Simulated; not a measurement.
A starting guess for NaTi$_{4}$S$_{8}$:

```yaml
crystal:
  lattice:
    - [6.84000, 0.00000, 0.00000]
    - [-3.42000, 5.92361, 0.00000]
    - [0.00000, 0.00000, 6.76878]
  atoms:
    - { symbol: S, position: [0.33333, 0.16667, 0.79329] }
    - { symbol: S, position: [0.33333, 0.66667, 0.79329] }
    - { symbol: S, position: [0.83333, 0.16667, 0.79329] }
    - { symbol: S, position: [0.83333, 0.66667, 0.79329] }
    - { symbol: Ti, position: [0.00000, 0.00000, 0.00000] }
    - { symbol: Ti, position: [0.00000, 0.50000, 0.00000] }
    - { symbol: Ti, position: [0.50000, 0.00000, 0.00000] }
    - { symbol: Ti, position: [0.50000, 0.50000, 0.00000] }
    - { symbol: S, position: [0.16667, 0.33333, 0.20671] }
    - { symbol: S, position: [0.16667, 0.83333, 0.20671] }
    - { symbol: S, position: [0.66667, 0.33333, 0.20671] }
    - { symbol: S, position: [0.66667, 0.83333, 0.20671] }
    - { symbol: Na, position: [0.00000, 0.00000, 0.50000] }
```

Question: What pressure and largest force component does DFT-r²SCAN+D4 with PAW potentials find here?

Answer: 1.0 GPa and 0.26 eV/Å.

Question: Cell and atoms are relaxed under the start's symmetry. What changes?

Answer: The volume grows by 1.5 % and the energy changes by -2 meV/atom; space group P-3m1. Structure at the end of this first relaxation, on a 6×6×5 k-mesh:
```yaml
crystal:
  lattice:
    - [6.83124, 0.00000, 0.00000]
    - [-3.41562, 5.91603, 0.00000]
    - [0.00000, 0.00000, 6.88614]
  atoms:
    - { symbol: S, position: [0.33457, 0.16729, 0.79341] }
    - { symbol: S, position: [0.33333, 0.66667, 0.79553] }
    - { symbol: S, position: [0.83271, 0.16729, 0.79341] }
    - { symbol: S, position: [0.83271, 0.66543, 0.79341] }
    - { symbol: Ti, position: [0.00000, 0.00000, 0.00000] }
    - { symbol: Ti, position: [0.00000, 0.50000, 0.00000] }
    - { symbol: Ti, position: [0.50000, 0.00000, 0.00000] }
    - { symbol: Ti, position: [0.50000, 0.50000, 0.00000] }
    - { symbol: S, position: [0.16729, 0.33457, 0.20659] }
    - { symbol: S, position: [0.16729, 0.83271, 0.20659] }
    - { symbol: S, position: [0.66667, 0.33333, 0.20447] }
    - { symbol: S, position: [0.66543, 0.83271, 0.20659] }
    - { symbol: Na, position: [0.00000, 0.00000, 0.50000] }
```

The cell is a constructed one: 1T-TiS$_{2}$ intercalated with Na, one Na for four TiS$_{2}$ units; neither database checked (COD, Materials Project) lists it. Whether it is the stable phase at ambient conditions was not checked. Symmetry was held in the r²SCAN+D4 relaxation; its stability against distortions is not shown here. The run is not spin-polarised.

Potentials: the later of the program's two PAW sets.
